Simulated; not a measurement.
**NaCmSe₂ (NaFeO2-type structure)**

Computed with an electronic-structure code (plane waves, PAW, 420 eV cutoff): PBE+U (U_eff = 2 eV on Cm 5f), scalar-relativistic, collinear spin, 6×6×6 k-mesh, Gaussian smearing of 0.05 eV; PAW files: the program's generated set soft_2.

```
Na Cm Se
1.0
     2.11889    1.22334    7.01127
    -2.11889    1.22334    7.01127
     0.00000   -2.44668    7.01127
Na Cm Se
1 1 2
Direct
  0.50000 0.50000 0.50000
  0.00000 0.00000 0.00000
  0.25547 0.25547 0.25547
  0.74453 0.74453 0.74453
```

The structure was built from a prototype; whether the compound forms in it isn't claimed.

Magnetic state: ferromagnetic, site spin moments Cm 6.77 μB.

Question: Which orbitals make up the states within about 0.6 eV of each band edge?

Answer: Valence edge: Se 4p 89 %. Conduction edge: Cm 6d 81 %, Se 4p 12 %. Shares are among the projected shells; the gap is 1.40 eV.

Density of states (tetrahedra, averaged over 0.4 eV; states/eV per cell of 4 atoms; energy in eV from the Fermi level; projections on Löwdin-orthogonalised atomic orbitals, summed over sites):

```csv
E,total,Se 4p,Cm 5f up,Cm 5f down,Cm 6d up,Cm 6d down
-4.85,0.0,0.0,0.0,0.0,0.0,0.0
-4.45,16.5,1.0,15.1,0.0,0.2,0.0
-4.05,3.2,1.1,1.5,0.0,0.1,0.2
-3.65,2.9,1.7,0.3,0.0,0.2,0.2
-3.25,4.0,3.0,0.1,0.0,0.3,0.2
-2.85,3.6,2.6,0.1,0.0,0.4,0.3
-2.45,6.4,4.8,0.1,0.0,0.7,0.6
-2.05,4.6,3.8,0.1,0.1,0.2,0.2
-1.65,4.6,3.9,0.1,0.2,0.1,0.1
-1.25,1.4,1.2,0.1,0.0,0.1,0.0
-0.85,0.3,0.3,0.0,0.0,0.0,0.0
-0.45,0.0,0.0,0.0,0.0,0.0,0.0
-0.05,0.0,0.0,0.0,0.0,0.0,0.0
0.35,0.0,0.0,0.0,0.0,0.0,0.0
0.75,0.1,0.0,0.0,0.0,0.1,0.0
1.15,0.7,0.1,0.0,0.1,0.4,0.0
1.55,14.9,0.2,0.0,12.8,0.8,0.7
1.95,4.7,0.3,0.0,3.3,0.7,0.2
2.35,2.0,0.2,0.0,0.3,0.8,0.4
2.75,2.3,0.2,0.0,0.2,0.8,0.6
3.15,2.9,0.3,0.0,0.1,0.9,0.8
3.55,3.4,0.3,0.0,0.1,1.3,0.6
3.95,3.3,0.3,0.0,0.1,0.8,0.7
4.35,3.4,0.5,0.0,0.1,0.7,0.8
4.75,3.7,0.5,0.0,0.0,0.5,1.0
5.15,3.7,0.5,0.0,0.0,0.5,1.0
5.55,2.7,0.4,0.0,0.0,0.2,0.6
5.95,3.1,0.4,0.0,0.0,0.2,0.6
```

Formal charges Na⁺, Cm³⁺, Se²⁻ leave Cm³⁺ with an open 5f⁷ shell. A part-filled shell gives a gap only if something splits it: here on each such atom exchange fills one spin channel and leaves the other empty, so the half-filled shell acts almost as a closed one, and the gap is 1.40 eV.

The lowest excitation takes an electron from Se back to Cm, as in polar semiconductors.

Hund's first rule gives Cm³⁺ with 7 f electrons 7 unpaired spins, a spin moment of 7 μB; the run has 6.77 μB on Cm (atomic spheres) and 7.13 f electrons on orthogonalised orbitals. The moment is close to the ion's, so in this run the shell is localised and nearly fully polarised.

Scalar-relativistic only: spin–orbit splittings of the heavy atoms' levels are missing. The run wasn't fully tested for a lower electronic state. Site moments are of spin, integrated over atomic spheres.

Run time: a run of the calculation behind this (4 atoms in its input, 3 SCF iterations) took 54 s on 2 threads of Arm Neoverse V1, with a peak memory of 1 GiB. Launch command: `dft run input.yaml --threads 2 --pin off --max-ram 3072MiB --backend cpu --events-out ev --progress --plain --runs-dir out`. The host was shared, so the time is rough. The program was a development build.
